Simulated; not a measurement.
# Stress against strain in Sr

```xyz
2
Lattice="4.3100 0.0000 0.0000 -2.1550 3.7326 0.0000 0.0000 0.0000 7.0500" Properties=species:S:1:pos:R:3 pbc="T T T"
Sr    0.0000    2.4884    1.7625
Sr    2.1550    1.2442    5.2875
```

Atom numbers follow the list: Sr1, Sr2.

The cell is COD entry 1540836, as deposited and not checked against the literature; nothing was relaxed.

Level of theory: DFT, LDA, all-electron LAPW, scalar-relativistic.

Numerical set-up: a Γ-centred 10×10×5 k mesh, Fermi–Dirac smearing of 0.08 eV, basis error target 1 meV/atom, no spin polarisation.

The strain is applied along the Cartesian axes of the cell as listed (the other components stay zero). Fractional coordinates are held (clamped ions).

σ is the change of stress from the unstrained cell, whose pressure is -1.55 GPa (positive in compression); in σ tension is positive, so slopes are stress–strain coefficients at that pressure. In a metal the k mesh adds noise.

Only quantities that a quadratic follows smoothly over the whole series are listed; rougher ones are left out.

```csv
εzz,σzz (GPa),σxx (GPa)
-0.0200,-0.39,-0.06
-0.0100,-0.19,-0.03
0.0000,0.00,0.00
0.0200,0.36,0.04
```

Q: Fit the series and read off the stiffness at zero strain.

A: Least-squares fits y = p0 + p1 x + p2 x² to the rows give σzz (GPa): p1 = 18.7, p2 = -39; σxx (GPa): p1 = 2.52, p2 = -23. So C33 = 19 GPa and C13 = 3 GPa, for these axes.

Q: One run, at εzz = 0.0100, is withheld. Predict its row.

A: The fits give 0.18, 0.02; the run gave 0.18, 0.02.

Run times: 5 timed runs behind this (inputs of 2 atoms) took 7.6 to 9.8 s of wall time each (median 7.7 s), on one thread of Arm Neoverse V2. Launch command: `dft run input.yaml --threads 1 --pin off --max-ram 3072MiB --backend cpu --events-out ev --progress --plain --runs-dir out`. The hosts were shared, so the times are rough. The program was a development build.
